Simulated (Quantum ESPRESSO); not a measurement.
## Calculated data, AlSi$_{4}$Ge$_{2}$N (made-up cell)

Calculation on a made-up crystal cell, not a measurement: periodic Kohn-Sham density functional theory in plane waves with PseudoDojo standard norm-conserving scalar-relativistic pseudopotentials, each functional with its own files (v0.5 for PBE, v0.4.1 for LDA and PBEsol), no spin polarisation, no spin-orbit coupling, atoms not relaxed, stress positive in tension, energies less a fixed whole-eV offset for each atom's element; levels are Kohn-Sham levels at fractions of this cell's reciprocal vectors, counted from the reference band (half the neutral cell's valence electrons, rounded up) at Gamma; error bars cover cutoff and k-mesh only, not smearing or the files; added strain carries the atoms with the cell, and shear is the tensor component; each bar is the largest change over components, and at least 0.002 eV, 0.002 eV per angstrom or 0.02 GPa; energies are for the whole cell, and the offsets were chosen from early runs and are not element reference energies. Program: Quantum ESPRESSO 7.5.

## AlSi$_{4}$Ge$_{2}$N (made-up cell)

Unstrained structure:
```cif
# cell vector a (Å): 5.4012 -0.0231 0.0028
# cell vector b (Å): -0.0231 5.3999 -0.0056
# cell vector c (Å): 0.0028 -0.0056 5.5480
data_AlSi4Ge2N
_symmetry_space_group_name_H-M 'P 1'
_symmetry_Int_Tables_number 1
_cell_length_a 5.4013
_cell_length_b 5.4000
_cell_length_c 5.5480
_cell_angle_alpha 90.117
_cell_angle_beta 89.941
_cell_angle_gamma 90.490
_cell_volume 161.81
loop_
_atom_site_label
_atom_site_type_symbol
_atom_site_fract_x
_atom_site_fract_y
_atom_site_fract_z
_atom_site_occupancy
Si1 Si 0.00080 0.00216 0.00498 1
Ge1 Ge 0.00677 0.50242 0.51310 1
Si2 Si 0.52196 0.00821 0.49639 1
Si3 Si 0.48392 0.47447 0.00611 1
Al1 Al 0.25737 0.24662 0.24844 1
Ge2 Ge 0.24337 0.75097 0.74142 1
Si4 Si 0.76605 0.24543 0.74891 1
N1 N 0.75946 0.75314 0.25234 1
```

Settings of this run: lattice type zincblende/diamond, functional pbe, cutoff 1143 eV, fermi dirac smearing 0.1 eV, scf tolerance 1e-07 eV, electrons removed 0, added strain kind shear xy, added strain 0.0189, k mesh 6 x 6 x 6, shifted by half a step and structure shown before the added strain of 0.0189.

Atoms:
```csv
atoms element,atom site,atom energy offset (eV)
Si,1,-115
Ge,2,-2430
Si,3,-115
Si,4,-115
Al,5,-64
Ge,6,-2430
Si,7,-115
N,8,-283
```

## Withheld values
1. Give the missing stress xy for AlSi$_{4}$Ge$_{2}$N (made-up cell).
2. What stress yy does the calculation give for AlSi$_{4}$Ge$_{2}$N (made-up cell)?
3. Give the missing stress yz for AlSi$_{4}$Ge$_{2}$N (made-up cell).
4. What stress zz does the calculation give for AlSi$_{4}$Ge$_{2}$N (made-up cell)?
5. Give the table of forces values for AlSi$_{4}$Ge$_{2}$N (made-up cell).

## Answers
1. -1.321 GPa
2. -0.6528 GPa
3. -0.04394 GPa
4. -0.09556 GPa
5. 
Forces:
```csv
site,x (eV/Å),y (eV/Å),z (eV/Å)
1,-1.135,-1.432,1.194
2,-1.571,0.2523,-2.18
3,1.069,-1.947,-0.728
4,2.284,2.213,-1.212
5,-1.019,-0.8142,0.9898
6,1.748,1.033,1.071
7,-1.098,0.1305,0.6188
8,-0.2768,0.5647,0.2469
```

Further results for AlSi$_{4}$Ge$_{2}$N (made-up cell):

* free energy less offsets: 4.204 eV
* smearing term minus ts: -0.06915 eV
* scf iterations: 11
* pressure: 0.5769 GPa
* stress xx: -0.9824 GPa
* stress xz: -1.498 GPa
* error bar energy: 0.00344 eV
* error bar stress: 0.02 GPa
* error bar force: 0.01436 eV/Å
* error bars from: tighter rerun of this cell
